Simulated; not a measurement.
Each is relaxed and computed with HSE06 (plane waves, PAW). Which alone has a direct gap?
(A) InHO2, Pnnm (In on 2a, H on 2c, O on 4g)
(B) NbInO4, P2/c (Nb on 2e, In on 2f, O on 4g, O on 4g)
(C) YHO2, P2_1/m (Y on 2e, H on 2e, O on 2e, O on 2e)
(D) InS, Pnnm (In on 4g, S on 4g)

A, InHO2, Pnnm (In on 2a, H on 2c, O on 4g). InHO2: gap 3.71 eV (direct); InS: gap 2.52 eV (indirect); YHO2: gap 5.81 eV (indirect); NbInO4: gap 4.86 eV (indirect). Standing as an ambient phase not checked: InHO2, Pnnm (In on 2a, H on 2c, O on 4g); InS, Pnnm (In on 4g, S on 4g); YHO2, P2_1/m (Y on 2e, H on 2e, O on 2e, O on 2e); NbInO4, P2/c (Nb on 2e, In on 2f, O on 4g, O on 4g). All cells were relaxed under the symmetry of their starts (and spin orders); stability against distortions was not tested throughout. Rows with no word on spin ran without spin polarisation. Spin–orbit coupling is left out wherever it is not named.

Potentials: the later of the program's two PAW sets.
